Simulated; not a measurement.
Relaxation: AgI$_{2}$

Run with:

```bash
dft run input.yaml --threads 2 --pin off --max-ram 3584MiB --backend cpu --events-out ev --progress --plain --runs-dir out
```

input.yaml:

```yaml
crystal:
  lattice:
    - [2.858756, 4.951509, 0.0]
    - [-2.858756, 4.951509, 0.0]
    - [0.0, 0.0, 7.132328]
  atoms:
    - { symbol: Ag, position: [0.3333, 0.3334, 0.25] }
    - { symbol: Ag, position: [0.6666, 0.6667, 0.75] }
    - { symbol: I, position: [0.3333, 0.3334, 0.75] }
    - { symbol: I, position: [0.6666, 0.6667, 0.25] }
    - { symbol: I, position: [0.0, 0.0, 0.0] }
    - { symbol: I, position: [0.0, 0.0, 0.5] }
  symmetry: { tolerance: 0.0003 }
kpoints:
  mp_grid: { grid: [7, 7, 5], shift: [0, 0, 0] }
magnetization:
  spin_polarized: false
scf:
  occupations: { method: fermi_dirac }
  lower_state_search: "off"
hamiltonian:
  pseudopotentials: { kind: paw }
  xc: pbe
basis:
  ecutwfc: 420
  fft_grid_basis: typed
relax:
  max_steps: 60
  cell: { p_target: 0.0 }
output:
  forces: true
  stress: true
  eigenvalues: true
  bader: true
  populations: true
  elf: true
  write_potential: true
  volumetric_format: npy
  dos:
    e_range: [-12, 8]
    de: 0.05
    projected: { site_lists: { Ag: [Ag], I: [I] } }
  write_density: true
checkpoint:
  read: saved_state
```

Origin of the cell: a known structure type with other elements, at an estimated volume, so it need not be a known compound.

The smearing width isn't typed, so it takes its default of 0.1 eV.

The saved state is a converged single point of the same cell.

Steps («new basis» is an SCF on plane waves selected anew at the same cell):

| step | ΔF (meV/atom) | max force component (eV/Å) | P (GPa) | volume (Å³) | SCF iterations | step was |
| --- | --- | --- | --- | --- | --- | --- |
| 1 | 0.0 | 0.000 | -1.47 | 201.92 | 8 | accepted |
| 2 | -11.8 | 0.000 | -0.64 | 193.33 | 7 | accepted |
| 3 | -30.8 | 0.000 | 0.61 | 183.57 | 7 | accepted |
| 4 | -64.6 | 0.000 | 1.55 | 179.49 | 6 | accepted |
| 5 | -104.3 | 0.000 | 2.10 | 184.31 | 7 | accepted |
| 6 | -130.7 | 0.000 | 0.39 | 201.33 | 7 | accepted |
| 7 | -137.2 | 0.000 | 0.55 | 211.60 | 8 | accepted |
| 8 | -138.7 | 0.000 | -0.16 | 213.77 | 6 | accepted |
| 9 | -138.9 | 0.000 | 0.00 | 213.33 | 5 | accepted |
| 10 | -144.8 | 0.000 | 0.39 | 213.33 | 8 | new basis |
| 11 | -150.4 | 0.000 | 0.22 | 223.14 | 6 | accepted |
| 12 | -153.7 | 0.000 | 0.26 | 238.28 | 6 | accepted |
| 13 | -154.1 | 0.000 | 0.04 | 241.77 | 6 | accepted |
| 14 | -154.1 | 0.000 | 0.00 | 242.51 | 6 | accepted |
| 15 | -154.7 | 0.000 | 0.02 | 242.51 | 8 | new basis |

Before:

Space group P6_3/mmc (No. 194); the run's cell has a = 5.718 Å, b = 5.718 Å, c = 7.132 Å, α = 90.00°, β = 90.00°, γ = 60.00°. Shortest distances: Ag–I 3.30 Å, I–I 3.57 Å.

After:

Space group P6_3/mmc (No. 194); the run's cell has a = 7.044 Å, b = 7.044 Å, c = 5.644 Å, α = 90.00°, β = 90.00°, γ = 60.00°. Shortest distances: Ag–I 2.82 Å, I–I 2.82 Å.

```xyz
6
Lattice="3.5219 6.1000 0.0000 -3.5219 6.1000 0.0000 0.0000 0.0000 5.6441" Properties=species:S:1:pos:R:3 pbc="T T T"
Ag    0.0000    4.0667    1.4110
Ag    0.0000    8.1334    4.2331
I     0.0000    4.0667    4.2331
I     0.0000    8.1334    1.4110
I     0.0000    0.0000    0.0000
I     0.0000    0.0000    2.8221
```

```yaml
Free_energy_lowered_by: 154.7 meV/atom
Volume_change: 20.10 %
Final_pressure: 0.02 GPa
Relaxation_steps_listed: 15
Formation_energy_elements_under_the_same_functional_gases_as_molecules_uncorrected: 0.130 eV/atom
```

Caveats: no dispersion correction, so spacings can come out too large where layers or molecules are weakly bound; no spin-orbit coupling, though heavy elements are present; the relaxation held the start's symmetry, so the end may be a saddle point.

The run took 2.6 min on 2 threads of Intel(R) Xeon(R) Platinum 8488C (Sapphire Rapids), on a shared host, peak memory 0.82 GiB, from a saved density.
